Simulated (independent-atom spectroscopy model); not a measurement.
X-ray reflectivity of La₂O₃ / InP

Calculated: specular X-ray reflectivity by Parratt recursion with Névot-Croce roughness and Henke factors; no beam divergence or background; θ is the grazing angle of incidence, not 2θ. Photon energy 6930.3 eV; layers from the top.

```
layer  density (g/cm³)  thickness (nm)  roughness of its top (nm)
La₂O₃             6.18             3.1                       0.91
  InP             4.81       substrate                        0.5
```

(θ (°), log₁₀ R): (0.100, -0.04), (0.150, -0.07), (0.200, -0.10), (0.250, -0.14), (0.300, -0.22), (0.350, -0.50), (0.400, -1.01), (0.450, -1.34), (0.500, -1.59), (0.550, -1.80), (0.600, -1.98), (0.650, -2.14), (0.700, -2.29), (0.750, -2.43), (0.800, -2.57), (0.850, -2.71), (0.900, -2.85), (0.950, -2.99), (1.000, -3.13), (1.050, -3.27), (1.100, -3.41), (1.150, -3.56), (1.200, -3.72), (1.250, -3.88), (1.300, -4.04), (1.350, -4.22), (1.400, -4.41), (1.450, -4.60), (1.500, -4.82), (1.550, -5.05), (1.600, -5.30), (1.650, -5.59), (1.700, -5.90), (1.750, -6.26), (1.800, -6.60), (1.850, -6.76), (1.900, -6.69), (1.950, -6.56), (2.000, -6.46), (2.050, -6.40), (2.100, -6.37), (2.150, -6.36), (2.200, -6.38), (2.250, -6.41), (2.300, -6.45), (2.350, -6.51), (2.400, -6.58), (2.450, -6.65), (2.500, -6.74), (2.550, -6.83), (2.600, -6.92), (2.650, -7.02), (2.700, -7.13), (2.750, -7.23), (2.800, -7.34), (2.850, -7.45), (2.900, -7.56), (2.950, -7.66), (3.000, -7.76), (3.050, -7.86)

The reflectivity stays below one half from 0.35° on. Away from its ends the grid shows 1 minimum deeper than 0.02 in log₁₀ R, and log₁₀ R is -7.9 at 3.05°.
